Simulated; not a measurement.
Relaxed VO2 (rutile):

```xyz
6
Lattice="4.5836 0.0000 0.0000 0.0000 4.5836 0.0000 0.0000 0.0000 2.8386" Properties=species:S:1:pos:R:3 pbc="T T T"
V      0.0000     0.0000     0.0000
V      2.2918     2.2918     1.4193
O      1.3752     1.3752     0.0000
O      3.6670     0.9166     1.4193
O      0.9166     3.6670     1.4193
O      3.2084     3.2084     0.0000
```

In this cell atom 6 (O, nearest neighbour V at 1.922 Å; its periodic images, 2.8 Å or more away, move with it) is moved by s along Cartesian z, unit vector (0.000, 0.000, 1.000); all other atoms and the cell stay fixed.

Method: PBE (plane waves to 420 eV, PAW, scalar-relativistic). k mesh 8×8×13 (Γ-centred), Fermi-Dirac smearing 0.05 eV. E stands for the smeared free energy. With partly filled bands, energies and forces of such displacements shift with the k mesh and the smearing. Relaxed VO2 ends ferromagnetic. This is a high-temperature form of VO2. VO2 is run spin-polarised and with no Hubbard U. VO2 was relaxed with its symmetry unable to fall. The magnetic order is the one the run started from; other orders were not tried. The zero of ΔE is the undisplaced structure. The last digit holds for this mesh only.

```csv
s (Å),ΔE (meV/cell)
-0.380,withheld
-0.304,296.3
-0.228,156.1
-0.152,65.0
-0.076,15.4
0.000,0.0
0.076,15.4
0.152,65.0
0.228,156.1
0.304,296.3
0.380,withheld
```

### Question
Fit an even polynomial form (powers 2, 4, 6) to the given rows and predict ΔE at s = -0.380.

### Answer
Least squares on the 9 given rows: ΔE = (2631)·s² + (8353)·s⁴ + (-23060)·s⁶, in meV/cell with s in Å; root-mean-square residual 0.04 meV/cell. At -0.380 the fit gives 484.7 meV/cell; the calculation gives 494.8 meV/cell, so the extrapolation is off by -10.1 (-2.0 %). The quadratic term alone would give 379.9 meV/cell.

(For displaced atoms, the force is minus the slope of the energy, and its curvature is a force constant, which sets phonon frequencies.)
